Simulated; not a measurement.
ScGeCN:
Space group P3m1 (No. 156); a = b = 3.386 Å, c = 5.331 Å, α = β = 90.00°, γ = 120.00°

```tsv
atom	site	symmetry	x	y	z
Sc	1b	3m.	0.3333	0.6667	0.5249
Ge	1c	3m.	0.6667	0.3333	0.9976
C	1b	3m.	0.3333	0.6667	0.0930
N	1c	3m.	0.6667	0.3333	0.6345
```

Relaxed at zero pressure with plane-wave PAW r²SCAN.

Question: The volume is lowered by 6 % and shape and atoms relax at that volume. What pressure results, and how do the axes share the change?

Answer: 10.5 GPa; a -1.5 %, b -1.5 %, c -3.1 %; the energy rises by 25 meV/atom.

Question: The gap sampled on the k-mesh is 2.58 eV before. And after?

Answer: 2.70 eV.

Question: Give the new structure.

Answer: 
Space group P3m1 (No. 156); a = 3.334 Å, b = 3.334 Å, c = 5.168 Å, α = 90.00°, β = 90.00°, γ = 120.00°

```tsv
atom	site	symmetry	x	y	z
Sc	1b	3m.	0.3333	0.6667	0.5255
Ge	1c	3m.	0.6667	0.3333	0.0010
C	1b	3m.	0.3333	0.6667	0.0913
N	1c	3m.	0.6667	0.3333	0.6323
```

The phase is kept; no other phase was compared at this pressure.

The start of the workflow was typed in or built on a structure type; neither database checked (COD, Materials Project) lists it. Whether it is the stable phase at ambient conditions was not checked. The cell was relaxed with r²SCAN under the symmetry of its start; whether a distortion lowers the energy is not shown. The run is not spin-polarised. Scalar-relativistic: spin–orbit coupling is off unless named, which matters more the heavier the elements.

Potentials: the earlier of the program's two PAW sets. The files were generated under PBE; for other functionals the program regenerates the frozen cores, and for LDA and PBEsol the local potential too.
